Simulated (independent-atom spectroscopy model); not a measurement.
RbAlSiO₄: X-ray fluorescence

Material: RbAlSiO₄, density 3.034 g/cm³ (from a DFT-relaxed cell). Calculated with the Sherman equation for a thick sample under monochromatic light: primary fluorescence only, ideal detector. Only a fixed set of main lines is modelled (Kα, Kβ; from Sc Lℓ, Lη, Lα, Lβ1-4,6,15, Lγ1-3; from Gd Mα and Mβ, which are rough), and Siegbahn partners within 80 eV are merged at their weighted mean. Lines under 1 keV or 0.3 % are left out.

Conditions: 12 keV photons, incidence 30°, take-off 60° from the surface.

```tsv
energy (keV)	assignment	relative intensity	depth (μm)
1.482	Rb Lℓ	4.3	2.4
1.487	Al Kα1,2	44.4	2.4
1.542	Rb Lη	2.0	2.6
1.554	Al Kβ1,3	0.66	2.7
1.694	Rb Lα1,2	100.0	2.3
1.740	Si Kα1,2	77.5	2.4
1.752	Rb Lβ1	51.9	2.5
1.775	Rb Lβ6	0.62	2.6
1.823	Rb Lβ3,4	9.1	1.4
1.836	Si Kβ1,3	1.3	1.5
2.051	Rb Lγ2,3	0.91	1.3
```

The depth is the 1/e sampling depth of each line in this geometry.

Question: How do the shares of the listed intensity compare with the atomic fractions?

Answer: Rb: 57.7 % of the intensity, 14.3 % of the atoms; Si: 26.9 % of the intensity, 14.3 % of the atoms; Al: 15.4 % of the intensity, 14.3 % of the atoms. Excitation, fluorescence yield and absorption in the matrix differ from line to line. No peak is listed for O (not excited, outside the range or under the cut).
